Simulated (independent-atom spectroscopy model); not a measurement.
X-ray reflectivity of LiNbO₃ / WS₂ / GaAs

Calculated: specular X-ray reflectivity by Parratt recursion with Névot-Croce roughness and Henke factors; no beam divergence or background; θ is the grazing angle of incidence, not 2θ. Photon energy 8047.8 eV; layers from the top.

| layer | density (g/cm³) | thickness (nm) | roughness of its top (nm) |
| --- | --- | --- | --- |
| LiNbO₃ | 4.27 | 26.6 | 0.59 |
| WS₂ | 7.17 | 3.08 | 0.53 |
| GaAs | 5.32 | substrate | 0.94 |

```csv
θ (°),log₁₀ R
0.08,-0.01
0.11,-0.01
0.14,-0.02
0.17,-0.02
0.2,-0.03
0.23,-0.04
0.26,-0.07
0.29,-0.18
0.32,-0.89
0.35,-0.80
0.38,-1.53
0.41,-1.91
0.44,-1.40
0.47,-1.53
0.5,-2.24
0.53,-2.78
0.56,-2.00
0.59,-1.93
0.62,-2.30
0.65,-3.59
0.68,-2.84
0.71,-2.39
0.74,-2.43
0.77,-2.88
0.8,-4.42
0.83,-3.20
0.86,-2.83
0.89,-2.88
0.92,-3.30
0.95,-4.53
0.98,-3.68
1.01,-3.28
1.04,-3.29
1.07,-3.62
1.1,-4.45
1.13,-4.24
1.16,-3.76
1.19,-3.69
1.22,-3.89
1.25,-4.41
```

The reflectivity stays below one half from 0.32° on. Away from its ends the grid shows 7 minima deeper than 0.02 in log₁₀ R, and log₁₀ R is -4.4 at 1.25°.
